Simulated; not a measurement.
Given:

AlB₂:
Space group P6/mmm (No. 191); a = b = 2.9977 Å, c = 3.2634 Å, α = β = 90.00°, γ = 120.00°

| atom | site | symmetry | x | y | z |
|---|---|---|---|---|---|
| Al | 1a | 6/mmm | 0.0000 | 0.0000 | 0.0000 |
| B | 2d | -6m2 | 0.3333 | 0.6667 | 0.5000 |

This is the PBEsol-relaxed structure.

Question: All from plane-wave PAW PBEsol, unless another level is named. Predict the electronic character.

Answer: metallic (no gap).

Question: And the density of states at the Fermi level?

Answer: 0.12 states/eV per atom (mean over ±0.08 eV).

Question: Give the formation energy from the elements (no fitted shifts).

Answer: -0.068 eV/atom.

Symmetry was held in the PBEsol relaxation. The references are the lowest solids computed at this level, not always the standard phases.

Potentials: the earlier of the program's two PAW sets. The files were generated under PBE; for other functionals the program regenerates the frozen cores, and for LDA and PBEsol the local potential too.
